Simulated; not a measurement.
# LaF₄ and its competing phases

These are results of DFT PBE, scalar-relativistic, plane waves, PAW, not measurements. Settings: cutoff 420 eV, Γ-centred meshes spaced at most about 0.3 Å⁻¹, and about 0.25 Å⁻¹ or finer for metals (2π included), Gaussian smearing. No spin polarisation.

Formation energies are uncorrected and refer to the elements' standard structures at the same level (F₂ as a molecule).

All energies are static (0 K, no zero-point motion). In LaF4 I4/m an odd number of electrons in the primitive cell allows no gap without spin; a larger cell or a magnetic state could open one. A magnetic state wasn't ruled out in cells without spin, among them LaF4 I4/m.

The competitors are the elements and 2 reference phases of this chemical system (from databases or known types: LaF2, LaF3), relaxed at the same level; other known phases may be missing.

The candidate was reached from: ScAg4 type (I4/m).

```
CELL_PARAMETERS angstrom
-2.81541 2.81541 2.01588
2.81541 -2.81541 2.01588
2.81541 2.81541 -2.01588
ATOMIC_POSITIONS crystal
La 0.00000 0.00000 0.00000
F 0.38921 0.21848 0.60769
F 0.21848 0.61079 0.82927
F 0.61079 0.78152 0.39231
F 0.78152 0.38921 0.17073
```

Question: Into what would it decompose?

Answer: Its formation energy is -3.072 eV/atom. The lowest competing mixture at this composition is this:

| phase | space group | source | share of atoms | ΔE_f (eV/atom) |
| --- | --- | --- | --- | --- |
| F₂ gas | - | element | 0.2000 | 0.000 |
| LaF3 | P-3c1 (No. 165) | Materials Project | 0.8000 | -4.139 |

The mixture lies at -3.311 eV/atom, and the candidate lies 0.24 eV/atom above it. The candidate matches no cell in the subsets of the Crystallography Open Database and the Materials Project at hand. Such a cell could exist only far from equilibrium.
